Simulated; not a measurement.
Molecular dynamics on a 2×2×2 supercell (32 atoms) of ZnCdO2 (ordering on rocksalt), relaxed with r2SCAN. Forces come from PBE: constant energy and volume (NVE), velocities drawn at 100 K, steps of 1.5 fs. Classical nuclei, no spin polarisation; a few dozen steps show the first response, not equilibrium. The structure comes from a prototype and may be hypothetical.

```yaml
crystal:
  lattice:
    - [6.4028860387, 0.0, 0.0]
    - [0.0, 6.4028860387, 0.0]
    - [0.0, 0.0, 9.0301603058]
  atoms:
    - { symbol: Cd, position: [0.0, 0.0, 0.0] }
    - { symbol: O, position: [0.0, 0.0, 0.25] }
    - { symbol: Zn, position: [0.25, 0.25, 0.25] }
    - { symbol: O, position: [0.25, 0.25, 0.0] }
    - { symbol: Cd, position: [0.0, 0.0, 0.5] }
    - { symbol: O, position: [0.0, 0.0, 0.75] }
    - { symbol: Zn, position: [0.25, 0.25, 0.75] }
    - { symbol: O, position: [0.25, 0.25, 0.5] }
    - { symbol: Cd, position: [0.0, 0.5, 0.0] }
    - { symbol: O, position: [0.0, 0.5, 0.25] }
    - { symbol: Zn, position: [0.25, 0.75, 0.25] }
    - { symbol: O, position: [0.25, 0.75, 0.0] }
    - { symbol: Cd, position: [0.0, 0.5, 0.5] }
    - { symbol: O, position: [0.0, 0.5, 0.75] }
    - { symbol: Zn, position: [0.25, 0.75, 0.75] }
    - { symbol: O, position: [0.25, 0.75, 0.5] }
    - { symbol: Cd, position: [0.5, 0.0, 0.0] }
    - { symbol: O, position: [0.5, 0.0, 0.25] }
    - { symbol: Zn, position: [0.75, 0.25, 0.25] }
    - { symbol: O, position: [0.75, 0.25, 0.0] }
    - { symbol: Cd, position: [0.5, 0.0, 0.5] }
    - { symbol: O, position: [0.5, 0.0, 0.75] }
    - { symbol: Zn, position: [0.75, 0.25, 0.75] }
    - { symbol: O, position: [0.75, 0.25, 0.5] }
    - { symbol: Cd, position: [0.5, 0.5, 0.0] }
    - { symbol: O, position: [0.5, 0.5, 0.25] }
    - { symbol: Zn, position: [0.75, 0.75, 0.25] }
    - { symbol: O, position: [0.75, 0.75, 0.0] }
    - { symbol: Cd, position: [0.5, 0.5, 0.5] }
    - { symbol: O, position: [0.5, 0.5, 0.75] }
    - { symbol: Zn, position: [0.75, 0.75, 0.75] }
    - { symbol: O, position: [0.75, 0.75, 0.5] }
kpoints:
  mp_grid: { grid: [2, 2, 2] }
hamiltonian:
  xc: pbe
scf:
  occupations: { method: fermi_dirac, width: 0.02 }
md:
  ensemble: nve
  temperature: 100
  timestep: 1.5
  n_steps: 30
  initial_velocities: maxwell_boltzmann
  seed: 3362
```

Command: `dft run input.yaml --threads 4 --pin off --max-ram 3686MiB --backend cpu --events-out ev --progress --plain --runs-dir out`. Wall time 6.9 min on 4 threads of Arm Neoverse N1 (shared host); peak host memory 2.2 GiB.

Question: How do temperature and energy develop?

Answer: The temperature starts at 100 K, is lowest at step 13 (57 K, 19.5 fs) and ends at 80 K. The atoms start on their lattice sites with kinetic energy alone, so much of it first passes into potential energy. The conserved energy stays within 0.02 meV an atom. By the last step the atoms have moved 0.09 Å in the root mean square, the drift of the whole cell taken out, 0.20 Å at most.
```
step  t (fs)  T (K)  free energy F from step 0 (meV/atom)  kinetic energy (meV/atom)  largest force (eV/Å)
   0       0    100                                   0.0                       12.5                  0.00
   1     1.5     99                                   0.1                       12.4                  0.10
   2       3     97                                   0.3                       12.2                  0.21
   3     4.5     95                                   0.7                       11.8                  0.30
   4       6     91                                   1.2                       11.3                  0.39
   5     7.5     86                                   1.8                       10.8                  0.47
   6       9     81                                   2.4                       10.1                  0.55
   7    10.5     76                                   3.0                        9.5                  0.61
   8      12     71                                   3.7                        8.9                  0.66
   9    13.5     66                                   4.2                        8.3                  0.69
  10      15     63                                   4.7                        7.9                  0.71
  11    16.5     60                                   5.0                        7.5                  0.74
  12      18     58                                   5.3                        7.3                  0.78
  13    19.5     57                                   5.3                        7.2                  0.80
  14      21     58                                   5.3                        7.2                  0.81
  15    22.5     59                                   5.1                        7.4                  0.82
  16      24     61                                   4.9                        7.7                  0.82
  17    25.5     64                                   4.5                        8.0                  0.81
  18      27     67                                   4.2                        8.4                  0.79
  19    28.5     70                                   3.8                        8.8                  0.77
  20      30     73                                   3.4                        9.1                  0.74
  21    31.5     76                                   3.1                        9.5                  0.71
  22      33     78                                   2.8                        9.7                  0.68
  23    34.5     79                                   2.6                        9.9                  0.66
  24      36     80                                   2.5                       10.1                  0.67
  25    37.5     81                                   2.4                       10.1                  0.68
  26      39     81                                   2.4                       10.1                  0.70
  27    40.5     81                                   2.4                       10.1                  0.71
  28      42     80                                   2.5                       10.1                  0.72
  29    43.5     80                                   2.5                       10.0                  0.73
  30      45     80                                   2.5                       10.0                  0.74
```

Positions (Å) and forces (eV/Å) at step 30:
```
Cd  -0.051  -0.001  -0.007     0.564   0.363  -0.030
O    0.176   0.017   2.218     0.253  -0.110   0.417
Zn   1.549   1.570   2.305     0.188   0.439  -0.264
O    1.633   1.593   0.013    -0.158   0.124  -0.346
Cd   0.005  -0.047   4.448    -0.088   0.413   0.612
O   -0.020  -0.065   6.805     0.100  -0.058  -0.558
Zn   1.645   1.537   6.819    -0.195   0.182  -0.158
O    1.609   1.618   4.651    -0.263  -0.159  -0.033
Cd   0.040   3.187   0.003    -0.117  -0.132  -0.082
O   -0.171   3.098   2.261    -0.181  -0.185   0.294
Zn   1.666   4.875   2.213    -0.070  -0.209   0.105
O    1.582   4.817   0.088     0.203  -0.042  -0.029
Cd  -0.026   3.210   4.566     0.329  -0.231  -0.350
O   -0.101   3.231   6.788    -0.112   0.134   0.161
Zn   1.640   4.810   6.746    -0.250  -0.091  -0.040
O    1.622   4.776   4.524    -0.247   0.233  -0.103
Cd   3.191  -0.007  -0.004     0.053   0.006  -0.048
O    3.348   0.079   2.232     0.145   0.147   0.298
Zn   4.777   1.627   2.233    -0.041  -0.032  -0.093
O    4.773   1.586  -0.034     0.038   0.318  -0.213
Cd   3.190   0.019   4.488    -0.080  -0.081   0.012
O    3.195  -0.065   6.763     0.075  -0.068   0.127
Zn   4.753   1.581   6.744     0.332   0.101   0.165
O    4.778   1.587   4.624     0.319  -0.119   0.079
Cd   3.240   3.259   0.012    -0.195  -0.407  -0.122
O    3.060   3.256   2.262    -0.227  -0.097   0.099
Zn   4.789   4.755   2.254     0.026  -0.022   0.011
O    4.861   4.820   0.108    -0.535  -0.334   0.166
Cd   3.233   3.220   4.526    -0.432  -0.351  -0.122
O    3.139   3.230   6.780    -0.023   0.076   0.236
Zn   4.804   4.806   6.773     0.207  -0.050  -0.001
O    4.764   4.803   4.441     0.383   0.244  -0.190
```
